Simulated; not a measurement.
Li2Te:
Space group Fm-3m (No. 225); a = b = c = 6.4443 Å, α = β = γ = 90.00°

```
atom  site  symmetry       x       y       z
----  ----  --------  ------  ------  ------
Li      8c      -43m  0.2500  0.2500  0.2500
Te      4a      m-3m  0.0000  0.0000  0.0000
```
(The calculation used a cell of 3 atoms; values per cell refer to that cell.)

Relaxed with PBEsol. PBEsol (plane waves, PAW) gives a gap of 2.35 eV.

**Question.** What gap does HSE06 give on the same cell (PAW)?

**Answer.** 3.16 eV, 0.81 eV more. The hybrid was solved on a coarser mesh and at special points; its gap is the smallest among all of these.

```tsv
k	v1 PBEsol	c1 PBEsol	v1 HSE06	c1 HSE06
Γ	0.00	3.14	…	…
X	-1.53	2.35	-1.64	3.16
L	-0.58	4.16	…	…
W	-1.85	4.47	…	…
K	-1.26	3.31	…	…
```

**Question.** Top valence (v1) and lowest conduction level (c1) in eV from each method's valence maximum (which need not be a listed point): supply the withheld HSE06 values.

**Answer.** 
- L, v1 HSE06: -0.62
- L, c1 HSE06: 5.08
- W, v1 HSE06: -1.95
- W, c1 HSE06: 5.33
- Γ, v1 HSE06: 0.00
- Γ, c1 HSE06: 4.11
- K, v1 HSE06: -1.35
- K, c1 HSE06: 4.15

Cost on shared cores: the PBEsol run (SCF on a 8×8×8 mesh, then bands and DOS) roughly 9 core-seconds, the HSE06 run (SCF on 6×6×6, then a few points) roughly 100 core-seconds; the tasks are unlike.

The PBEsol relaxation kept the symmetry of its start; of distortions, only those at the zone centre were tested. Scalar-relativistic: spin–orbit coupling is off unless named, which matters more the heavier the elements.

Potentials: the later of the program's two PAW sets.
